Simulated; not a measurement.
In DFT-PBEsol with PAW potentials, Ge in the hexagonal phase (P6_3/mmc; Ge on 4f) relaxes to a = 3.998 Å, c = 6.594 Å. Ge has 4 nearest neighbours from 2.45 Å (tetrahedral).

Electronic character: no gap, with almost no states at the Fermi level (zero-gap or semimetallic). The screened hybrid HSE06 puts the gap at 0.38 eV (a hybrid on a coarse mesh can open a false gap in a semimetal). Gap from PBEsol with spin–orbit coupling: none (metallic).

The bulk modulus is 67.6 GPa. The relaxed-ion elastic constants in GPa are C11 = 136, C12 = 38.4, C13 = 25.4, C33 = 157, C44 = 38.3. The elastic constants imply a Debye temperature near 346 K. The highest mode at Γ lies at 285 cm⁻¹.

The workflow started from a Materials Project entry (that database holds measured and hypothetical structures alike); the Crystallography Open Database copy checked does not list it. It is not the phase usual at ambient conditions (space group No. 227). The cell was relaxed with PBEsol under the symmetry of its start; its stability against distortions is not shown here. As this level gives no gap, shear constants depend on the k-mesh and smearing (Fermi–Dirac, 0.1 eV here). As this level gives no gap, phonon frequencies hold no LO–TO term and depend on the k-mesh and smearing (Fermi–Dirac, 0.1 eV here). Spin–orbit coupling is left out wherever it is not named.

Potentials: the earlier of the program's two PAW sets. The files were generated under PBE; for other functionals the program regenerates the frozen cores, and for LDA and PBEsol the local potential too.
